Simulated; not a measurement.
A starting guess for Os:

```xyz
2
Lattice="2.7400 0.0000 0.0000 -1.3700 2.3729 0.0000 0.0000 0.0000 4.3265" Properties=species:S:1:pos:R:3 pbc="T T T"
Os     0.0000     1.5819     3.2448
Os     1.3700     0.7910     1.0816
```

What pressure does plane-wave PAW LDA find here?

-11.1 GPa.

Cell and atoms are relaxed under the start's symmetry. What changes?

The volume shrinks by 2.6 % and the energy changes by -13 meV/atom; space group P6_3/mmc. Structure at the end of this first relaxation, on a 14×14×8 k-mesh:
```xyz
2
Lattice="2.7172 0.0000 0.0000 -1.3586 2.3532 0.0000 0.0000 0.0000 4.2857" Properties=species:S:1:pos:R:3 pbc="T T T"
Os     0.0000     1.5688     3.2143
Os     1.3586     0.7844     1.0714
```

The LDA relaxation kept the symmetry of its start. No spin polarisation was allowed. Scalar-relativistic: spin–orbit coupling is off unless named, which matters more the heavier the elements.

Potentials: the earlier of the program's two PAW sets. The files were generated under PBE; for other functionals the program regenerates the frozen cores, and for LDA and PBEsol the local potential too.
